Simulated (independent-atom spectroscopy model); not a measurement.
Photoelectron survey of CaNiGe₂

Material: CaNiGe₂, density 5.55 g/cm³ (from a DFT-relaxed cell). Simulated without chemical shifts from Dirac-Slater cross sections, dipole angular factors and TPP-2M paths; analyser transmission is flat. The TPP-2M gap parameter is set to 0, which shortens the paths if the solid is an insulator. At this photon energy non-dipole terms are ignored and TPP-2M is extrapolated. Listed are full shells bound by more than 14 eV, with kinetic energy above 150 eV and area above 1 % of the strongest (a doublet is listed only if both partners pass the cuts on binding and kinetic energy, and then whole if its stronger partner passes 1 %); Auger lines and the 2s levels of N, O and F are left out, and shallow levels are bands in real solids.

Conditions: photon energy 2984.3 eV, 54.7° between source and analyser.

| binding energy (eV) | assignment | relative intensity |
| --- | --- | --- |
| 25.4 | Ca 3p | 1.3 |
| 29.2 | Ge 3d5/2 | 2.8 |
| 29.8 | Ge 3d3/2 | 2.0 |
| 44.3 | Ca 3s | 1.6 |
| 66.2 | Ni 3p3/2 | 4.7 |
| 68.0 | Ni 3p1/2 | 2.5 |
| 110.8 | Ni 3s | 4.5 |
| 120.8 | Ge 3p3/2 | 16.9 |
| 124.9 | Ge 3p1/2 | 9.0 |
| 180.1 | Ge 3s | 12.9 |
| 346.2 | Ca 2p3/2 | 7.3 |
| 349.7 | Ca 2p1/2 | 3.8 |
| 438.4 | Ca 2s | 11.0 |
| 852.7 | Ni 2p3/2 | 31.7 |
| 870.0 | Ni 2p1/2 | 16.6 |
| 1008.6 | Ni 2s | 22.1 |
| 1217.0 | Ge 2p3/2 | 100.0 |
| 1248.1 | Ge 2p1/2 | 52.3 |
| 1414.6 | Ge 2s | 50.1 |

Q: How do the shares of the listed intensity compare with the atomic fractions?

A: Ge: 69.7 % of the intensity, 50.0 % of the atoms; Ni: 23.3 % of the intensity, 25.0 % of the atoms; Ca: 7.1 % of the intensity, 25.0 % of the atoms. Subshell cross sections and mean free paths differ from peak to peak.
